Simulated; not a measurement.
Input:

Input:
```yaml
crystal:
  lattice:
    - [0.0, 2.5320818374, 2.5320818374]
    - [2.5320818374, 0.0, 2.5320818374]
    - [2.5320818374, 2.5320818374, 0.0]
  atoms:
    - { symbol: Li, position: [0.0, 0.0, 0.0] }
    - { symbol: Cl, position: [0.5, 0.5, 0.5] }
kpoints:
  mp_grid: { grid: [9, 9, 9] }
basis: { xc_grid: 2 }
hamiltonian:
  xc: pbesol
  pseudopotentials: { kind: paw }
scf:
  occupations: { method: gaussian, width: 0.01 }
relax:
  f_tol: 0.002
  max_steps: 60
  cell: { stress_tol: 0.015 }
output: { eigenvalues: true }
```

Output (shortened):

```
Pseudopotential: Li, paw, valence charge 3
Pseudopotential: Cl, paw, valence charge 7
Functional definition: PBEsol
Crystal: 2 atoms, lattice volume = 32.469 Å³
Basis set: ecut = 420 eV, 609 PW (Γ), exchange–correlation on 48×48×48 points (8 copies of the dense FFT grid, shifted against one another)
Bands: 9, of which v1, the nominal top of the filled ones, is band 5 counted from 1 (4 counted from 0)
Symmetry: 48 space group operations
Space group: Fm-3m (ITA 225), of the structure as read, at distance tolerance 3.2e-5 Å
k-points: 35 of 729
SCF iter   1: F=—  HF=-1267.483960 eV  |F-HF|=—  |Δ(HF+E_count)|=         —  Δρ=3.89e-3  dr2=6.43e-3  ethr=1.77e-3  ⟨swp⟩=7.2  Hψ=2258  notcnv=0
preconditioner: auto → none
SCF iter   2: F=—  HF=-1267.481443 eV  |F-HF|=—  |Δ(HF+E_count)|=   2.52e-3  Δρ=1.19e-3  dr2=2.52e-4  ethr=6.43e-5  ⟨swp⟩=2.8  Hψ=865  notcnv=0
SCF iter   3: F=—  HF=-1267.481372 eV  |F-HF|=—  |Δ(HF+E_count)|=   7.08e-5  Δρ=4.07e-4  dr2=3.13e-5  ethr=2.52e-6  ⟨swp⟩=2.0  Hψ=596  notcnv=0
SCF iter   4: F=—  HF=-1267.481392 eV  |F-HF|=—  |Δ(HF+E_count)|=   1.92e-5  Δρ=4.08e-5  dr2=3.02e-7  ethr=3.13e-7  ⟨swp⟩=2.0  Hψ=350  notcnv=0
iter 5 did not close the SCF: its close was put off for the readings that it lacked (scf_convergence_deferred on its scf_iter line)
SCF iter   5: F=-1267.481392 eV  HF=-1267.481392 eV  |F-HF|=1.27e-9  |Δ(HF+E_count)|=   2.32e-7  Δρ=2.80e-6  dr2=1.32e-9  ethr=3.02e-9  ⟨swp⟩=2.6  Hψ=504  notcnv=0
SCF iter   6: F=-1267.481392 eV  HF=-1267.481392 eV  |F-HF|=1.73e-11  |Δ(HF+E_count)|=   1.52e-9  Δρ=2.34e-7  dr2=9.95e-12  ethr=1.32e-11  ⟨swp⟩=1.3  Hψ=919  notcnv=0
SCF 1 converged in 6 iterations: F = -1267.481392 eV  dr2 = 9.95e-12
relax step   1: F+E_penalty+E_count = -1267.48139194 eV  Δ(F+E_penalty+E_count) = +0.000e0 eV  max|allowed force component| = 0.0 eV/Å  Δτ_max = 0.0000 Å  P = +0.003 GPa  Ω = 32.469 Å³  (6 SCF iters, dr2 threshold 1.00e-7 eV, accepted)
Crystal: 2 atoms, lattice volume = 32.469 Å³
iter 1 solved again at ethr=7.16e-6 eV; its pass at ethr=3.10e-3 eV (dr2=7.16e-4 eV) is discarded
SCF iter   1: F=—  HF=-1267.481373 eV  |F-HF|=—  |Δ(HF+E_count)|=         —  Δρ=4.34e-6  dr2=2.91e-9  ethr=7.16e-6  ⟨swp⟩=2.0  Hψ=2916  notcnv=0
preconditioner: auto → none
SCF iter   2: F=—  HF=-1267.481392 eV  |F-HF|=—  |Δ(HF+E_count)|=   1.90e-5  Δρ=2.90e-6  dr2=2.21e-9  ethr=2.91e-11  ⟨swp⟩=3.5  Hψ=694  notcnv=0
SCF iter   3: F=—  HF=-1267.481392 eV  |F-HF|=—  |Δ(HF+E_count)|=  5.23e-10  Δρ=1.64e-6  dr2=5.21e-10  ethr=2.21e-11  ⟨swp⟩=1.7  Hψ=387  notcnv=0
SCF iter   4: F=—  HF=-1267.481392 eV  |F-HF|=—  |Δ(HF+E_count)|=  8.46e-11  Δρ=9.62e-7  dr2=1.37e-10  ethr=5.21e-12  ⟨swp⟩=1.0  Hψ=315  notcnv=0
SCF iter   5: F=—  HF=-1267.481392 eV  |F-HF|=—  |Δ(HF+E_count)|=  1.82e-12  Δρ=2.78e-7  dr2=1.00e-11  ethr=1.37e-12  ⟨swp⟩=2.1  Hψ=449  notcnv=0
SCF iter   6: F=—  HF=-1267.481392 eV  |F-HF|=—  |Δ(HF+E_count)|=  9.09e-13  Δρ=1.40e-7  dr2=2.91e-12  ethr=1.00e-12  ⟨swp⟩=1.0  Hψ=315  notcnv=0
SCF iter   7: F=-1267.481392 eV  HF=-1267.481392 eV  |F-HF|=4.55e-13  |Δ(HF+E_count)|=    0.00e0  Δρ=8.04e-8  dr2=9.62e-13  ethr=1.00e-12  ⟨swp⟩=4.0  Hψ=934  notcnv=0
SCF 2 converged in 7 iterations: F = -1267.481392 eV  dr2 = 9.62e-13
relax step   2: F+E_penalty+E_count = -1267.48139194 eV  Δ(F+E_penalty+E_count) = -7.731e-12 eV  max|allowed force component| = 0.0 eV/Å  Δτ_max = 0.0000 Å  P = +0.003 GPa  Ω = 32.469 Å³  stress off target by 2.79e-3 GPa  SCF on the basis re-selected at this …
basis re-selected at this cell: Δ(F+E_penalty+E_count) = -7.731e-12 eV, ΔP = +0.000 GPa vs the last step
the relaxation is at rest under the 48 symmetry operations that the run kept from its start: a minimum is not shown …
SCF converged after 7 iterations
Free energy (F): -1267.481392 eV
Harris-Foulkes:  -1267.481392 eV  (|F-HF|=4.55e-13)
Internal energy: -1267.481392 eV  (E = F + TS)
E sigma→0 (E₀):  -1267.481392 eV
Fermi energy:    5.168805 eV
--- Per-component energies (eV) ---
  E_band       = -99.688150
  E_kinetic    = 183.538159
  E_local      = -316.161547  (includes V_loc(G=0)·N_el)
  E_nonlocal   = -4.175519
  E_hartree    = 91.173287
  E_xc         = -117.273039
  E_vxc        = -136.074058  (∫ρ·V_xc dr)
  E_paw        = -661.524253  (= ΣΔE_a)
  E_vpaw       = -9.161870  (= ΣTr[D̂ρ^β])
  E_aug_tail   = 0.000103  (compensation charges beyond the density's cutoff)
  E_ewald      = -443.137015
  E_core_change = 0.078432  (= ΣΔE_core)
  E_smearing   =  0.000000  (= −TS)
  E_closure    = 0.000000  (closes the sum)
  Σ components = -1267.481392   (vs F -1267.481392, Δ=0.00e0)
  [band-id]    e_kinetic+e_local+e_nonlocal+2·e_hartree+e_vxc+e_vpaw+e_augmentation_tail = -99.688158   (vs E_band -99.688150, Δ=-8.21e-6)
--- Forces (eV/Å), atoms counted from 1 ---
  atom   1  Li     0.00000000     0.00000000     0.00000000
  atom   2  Cl     0.00000000     0.00000000     0.00000000
  max |Σ_I F_I| component: 0.0 eV/Å
--- Stress (GPa, compression-positive) ---
        0.002789       0.000000       0.000000
        0.000000       0.002789       0.000000
        0.000000       0.000000       0.002789
  P = ⅓ Tr σ = 0.0028 GPa (0.028 kbar)
--- Band table (eV; the first three rows and the last of 35) ---
  k-point 0: bands = ["-40.7786", "-11.5395", "1.9937", "1.9937", "1.9937", "8.3439", "13.6663", "13.6663", "13.6663"]
  k-point 1: bands = ["-40.7781", "-11.4732", "1.5316", "1.9576", "1.9576", "8.7355", "13.0314", "13.6774", "13.6774"]
  k-point 2: bands = ["-40.7770", "-11.2971", "0.5457", "1.8707", "1.8707", "9.1671", "12.7636", "12.7944", "12.7944"]
  k-point 34: bands = ["-40.7738", "-10.6570", "-0.4722", "-0.1106", "0.9187", "11.3282", "11.7692", "11.9475", "13.2029"]
--- Relaxed structure (1 steps of the walk, 1 accepted, 1 SCFs on fresh bases) ---
  F+E_penalty+E_count = -1267.48139194 eV   max|allowed force component| = 0.0 eV/Å   (the final SCF, on the basis selected at the relaxed cell)
  cell:  # Å, volume = 32.4686 Å³
    - [0.0, 2.5320818374, 2.5320818374]
    - [2.5320818374, 0.0, 2.5320818374]
    - [2.5320818374, 2.5320818374, 0.0]
  atoms:
    - { symbol: Li, position: [0.0, 0.0, 0.0] }
    - { symbol: Cl, position: [0.49999999999999994, 0.49999999999999994, 0.49999999999999994] }
```

Cost: roughly 1 core-second on shared cores.

The cell was relaxed with PBEsol under the symmetry of its start.

Potentials: the later of the program's two PAW sets.

The program is a plane-wave DFT code.
